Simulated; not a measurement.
NbHO$_{3}$:
```
NbHO3
1.0
    3.82049     0.00000     0.00000
    0.00000     4.07721     0.00000
    0.00000     0.00000     4.04266
Nb O H
1 3 1
Direct
  0.50000   0.50000   0.43614
  0.50000   0.00000   0.54141
  0.00000   0.50000   0.49960
  0.50000   0.50000   0.99456
  0.50000   0.00000   0.78483
```

Relaxed with PBEsol. Special points in fractions of this cell's reciprocal vectors: Γ (0.000, 0.000, 0.000); X (0.500, 0.000, 0.000); S (0.500, 0.500, 0.000); Y (0.000, 0.500, 0.000); Z (0.000, 0.000, 0.500); U (0.500, 0.000, 0.500); R (0.500, 0.500, 0.500); T (0.000, 0.500, 0.500).

### Question
List the band energies nearest the valence-band maximum at these points for DFT-PBEsol with PAW potentials.

### Answer
In eV from the valence-band maximum; about four levels below and three above (degenerate sets whole), none deeper than 8.9 eV; points with the same levels are listed once.

```
k                    below           above
-  -----------------------  --------------
Γ  -1.91 -1.28 -1.26 -1.06  1.62 3.09 3.27
X  -2.84 -2.32 -1.80 -1.56  3.15 4.64 4.73
S  -2.77 -1.74 -1.68 -0.62  2.71 4.92 5.09
Y  -1.93 -1.75 -1.58 -1.24  2.72 3.21 3.28
Z  -2.11 -1.54 -1.03 -0.86  1.67 4.63 4.82
U  -2.91 -2.54 -2.02 -0.01  4.64 4.67 5.62
R   -4.41 -2.54 -0.62 0.00  4.06 4.90 5.63
T  -2.62 -1.54 -1.46 -0.98  3.19 4.03 4.83
```

Space group Pmm2. The start of the workflow was typed in or built on a structure type; neither database checked (COD, Materials Project) lists it. Whether it is the stable phase at ambient conditions was not checked. Symmetry was held in the PBEsol relaxation. At this level the phase is dynamically unstable (imaginary phonons). The workflow began spin-polarised and lost its moments. Spin–orbit coupling is left out wherever it is not named.

Potentials: the earlier of the program's two PAW sets. The files were generated under PBE; for other functionals the program regenerates the frozen cores, and for LDA and PBEsol the local potential too.
